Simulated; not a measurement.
A starting guess for NbSi₂:

```
CELL_PARAMETERS angstrom
      0.00000     3.10029     3.10029
      3.10029     0.00000     3.10029
      3.10029     3.10029     0.00000
ATOMIC_POSITIONS crystal
  Nb 0.00000 0.00000 0.00000
  Si 0.25000 0.25000 0.25000
  Si 0.75000 0.75000 0.75000
```

Q: What pressure does DFT-PBE with PAW potentials find here?

A: -7.1 GPa.

Q: Cell and atoms are relaxed under the start's symmetry. What changes?

A: The volume shrinks by 7.3 % and the energy changes by -35 meV/atom; space group Fm-3m. Structure at the end of this first relaxation, on a coarse k-mesh:
```
CELL_PARAMETERS angstrom
      0.00000     3.02283     3.02283
      3.02283     0.00000     3.02283
      3.02283     3.02283     0.00000
ATOMIC_POSITIONS crystal
  Nb 0.00000 0.00000 0.00000
  Si 0.25000 0.25000 0.25000
  Si 0.75000 0.75000 0.75000
```

A made-up cell: these elements were put on the sites of a structure type; neither database checked (COD, Materials Project) lists it. COD files the formula under space group No. 180, 181, so this cell is another polymorph or a model. Whether it is the stable phase at ambient conditions was not checked. The cell was relaxed with PBE under the symmetry of its start; its stability against distortions is not shown here. The run is not spin-polarised.

Potentials: the later of the program's two PAW sets.
